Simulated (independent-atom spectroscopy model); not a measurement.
## Er₂MgTl₂W₄O₁₆: electron backscattering and penetration

Material: Er₂MgTl₂W₄O₁₆, density 8.508 g/cm³ (from a DFT-relaxed cell). Monte Carlo simulation with 6000 electron tracks, free-atom Dirac elastic cross sections and the Joy-Luo stopping power; no straggling, secondaries or channelling.

Beam tilt 60° from the normal.

```csv
beam (keV),backscatter coefficient,mean exit energy / beam energy,depth holding 99 % of tracks (nm),median deposition depth (nm),radius holding 90 % of exits (nm)
7,0.56,0.79,200,48,120
10,0.56,0.80,350,87,200
30,0.59,0.82,2000,520,1100
```

Run: 0.79 s of CPU time on 1 thread of Intel(R) Xeon(R) Processor @ 2.60GHz (shared host), peak memory 0.87 GiB.
